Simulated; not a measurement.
## K3Ba: distorted cells

Method: DFT PBEsol, scalar-relativistic, plane waves, PAW.

Cutoff 420 eV; k points 6×6×6 on the computed 4-atom cell (Γ-centred); Gaussian smearing, width 0.10 eV; no spin polarisation.

Reference cell:

```yaml
crystal:
  lattice:
    - [6.56290, 0.00000, 0.00000]
    - [0.00000, 6.56290, 0.00000]
    - [0.00000, 0.00000, 6.56290]
  atoms:
    - { symbol: K, position: [0.00000, 0.50000, 0.50000] }
    - { symbol: K, position: [0.50000, 0.00000, 0.50000] }
    - { symbol: K, position: [0.50000, 0.50000, 0.00000] }
    - { symbol: Ba, position: [0.00000, 0.00000, 0.00000] }
```

Each variant moves atoms of this cell by the vectors given, if any (Å), and then applies a symmetric strain (tensor components, Cartesian axes). The reference cell isn't relaxed at this level. Energies are per atom at zero smearing, counted from the lowest variant. Pressure is positive in compression.

1. strain (xx yy zz yz xz xy, %) 1.32 1.32 -1.68 0.00 0.00 0.00; moves: K1 (0.000, 0.000, -0.250); K2 (0.000, 0.000, -0.250); K3 (0.000, 0.000, 0.251); Ba4 (0.000, 0.000, 0.249)
2. strain (xx yy zz yz xz xy, %) 0.36 0.36 0.36 0.00 0.00 0.00
3. strain (xx yy zz yz xz xy, %) 1.85 1.85 1.85 0.00 0.00 0.00

(1) Order the variants by energy, lowest first.

(2) Order them by pressure, highest first.

## Answers

(1) 2 (0.0 meV/atom), 3 (6.3 meV/atom), 1 (39.2 meV/atom).

(2) 1 (-0.02 GPa), 2 (-0.22 GPa), 3 (-0.38 GPa).

Run times: 3 timed runs behind this (PBEsol single point; inputs of 4 atoms) took 18 to 57 s of wall time each, on one thread (processor not recorded). Launch command: `dft run input.yaml --threads 1 --pin off --max-ram 1331MiB --backend cpu --events-out ev --progress --plain --runs-dir out`. The program was a development build.
